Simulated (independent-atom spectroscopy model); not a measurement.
# X-ray reflectivity of WO₃ / W / La / CeO₂ / GaN

Model calculation of the specular X-ray reflectivity by Parratt recursion with Névot-Croce roughness and Henke factors; no beam divergence or background; θ is the grazing angle of incidence, not 2θ. Photon energy 8047.8 eV; layers from the top.

```tsv
layer	density (g/cm³)	thickness (nm)	roughness of its top (nm)
WO₃	6.81	2.1	0.7
W	17.04	7.77	0.36
La	5.27	24.5	0.35
CeO₂	6.32	31.9	0.61
GaN	6.15	substrate	0.35
```

```tsv
θ (°)	log₁₀ R
0.06	-0.01
0.07	-0.01
0.08	-0.01
0.09	-0.01
0.1	-0.01
0.11	-0.02
0.12	-0.02
0.13	-0.02
0.14	-0.02
0.15	-0.02
0.16	-0.02
0.17	-0.03
0.18	-0.03
0.19	-0.03
0.2	-0.03
0.21	-0.03
0.22	-0.03
0.23	-0.04
0.24	-0.04
0.25	-0.04
0.26	-0.04
0.27	-0.05
0.28	-0.05
0.29	-0.05
0.3	-0.06
0.31	-0.06
0.32	-0.06
0.33	-0.07
0.34	-0.07
0.35	-0.08
0.36	-0.09
0.37	-0.09
0.38	-0.10
0.39	-0.11
0.4	-0.12
0.41	-0.13
0.42	-0.14
0.43	-0.15
0.44	-0.16
0.45	-0.18
0.46	-0.20
0.47	-0.22
0.48	-0.24
0.49	-0.26
0.5	-0.29
0.51	-0.32
0.52	-0.35
0.53	-0.38
0.54	-0.42
0.55	-0.47
0.56	-0.53
0.57	-0.59
0.58	-0.66
0.59	-0.73
0.6	-0.82
0.61	-0.91
0.62	-1.01
0.63	-1.10
0.64	-1.20
0.65	-1.32
```

The reflectivity stays below one half from 0.51° on. Away from its ends the grid shows no minima deeper than 0.02 in log₁₀ R, and log₁₀ R is -1.3 at 0.65°.
